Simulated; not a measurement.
CaTiO3 (cubic perovskite)

```
CaTiO3
1.0
    3.88239     0.00000     0.00000
    0.00000     3.88239     0.00000
    0.00000     0.00000     3.88239
Ca Ti O
1 1 3
Cartesian
  0.00000   0.00000   0.00000
  1.94120   1.94120   1.94120
  0.00000   1.94120   1.94120
  1.94120   1.94120   0.00000
  1.94120   0.00000   1.94120
```

The slice is a {110} plane (indices of the conventional cell) through the point (0.500, 0.500, 0.500) (fractional), spanned by u = [100] and v = [011] in vectors of this cell: u (3.88 Å) and v (5.49 Å, at 90° to u). It covers one period; positions are fractions (u, v).

Calculation: PBE (plane waves to 420 eV, PAW, scalar-relativistic). k mesh 9×9×9. Inside the PAW spheres the values are not all-electron values, and peaks at nuclei hang on which shells count as valence. CaTiO3 is run without spin polarisation. CaTiO3 was relaxed with its symmetry unable to fall. The PAW data are the program's earlier set. This is a high-temperature form of CaTiO3.

Task: What is the ELF at the midpoint of the shortest Ti–O line in this plane (1.94 Å)?

Result: 0.3.

Task: What is the valence density on the shortest Ti–O line in this plane (1.94 Å), at its midpoint?

Result: 0.78 e/Å³.

Task: Predict the map of the electron localisation function (ELF) on the slice.

Result: 
```
|xxxx##::++@@xxxxxx@@++::##xx|
|%%##==  ==@@@@@@@@@@==  ==##|
|--::    ::**%%@@%%**::    ::|
|        ..::==++==::..      |
|                            |
|            ......          |
|          ==%%%%%%==        |
|        ==@@@@@@@@@@==      |
|      ..%%@@xxxxxx@@%%..    |
|      ::%%@@xxxxxx@@%%::    |
|      ..%%@@xxxxxx@@%%..    |
|        ==@@@@@@@@@@==      |
|          ==%%%%%%==        |
|            ......          |
|                            |
|        ..::==++==::..      |
|--::    ::**%%@@%%**::    ::|
|%%##==  ==@@@@@@@@@@==  ==##|
|xxxx##::++@@xxxxxx@@++::##xx|
|xxxx%%::++@@xxxxxx@@++::%%xx|
```
Scale: ten equal steps from 0.01 (start of ' ') to 0.86 (end of '@'), in the order ' .:-=+*#%@'. Values: electron localisation function (ELF). The map has 14 points along u (two characters each, u = 0 at the left) and 20 along v (v = 0 in the bottom row). Points within 0.4 Å of a nucleus are blanked (x), as the pseudised field means little there.
